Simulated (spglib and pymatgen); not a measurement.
## HgO: one structure

Space group P3₂21 (No. 154); a = b = 3.747 Å, c = 8.899 Å, α = β = 90.00°, γ = 120.00°

```tsv
atom	site	symmetry	x	y	z
Hg	3a	.2.	0.7653	0.7653	0.0000
O	3b	.2.	0.4449	0.4449	0.5000
```

### Question
With the formal charges Hg +2, O -2, give the electrostatic site potentials and the Ewald energy per formula unit.

### Answer
Ewald energy -40.73 eV per HgO (-3930 kJ/mol). Potentials: Hg (3a) -20.35 V, O (3b) 20.38 V (zero of potential: the cell average). This is the point-charge term alone, without repulsion, polarisation or covalency.

Structure: Materials Project mp-1077107, relaxed with DFT. By spglib and pymatgen, symprec 0.01 Å.
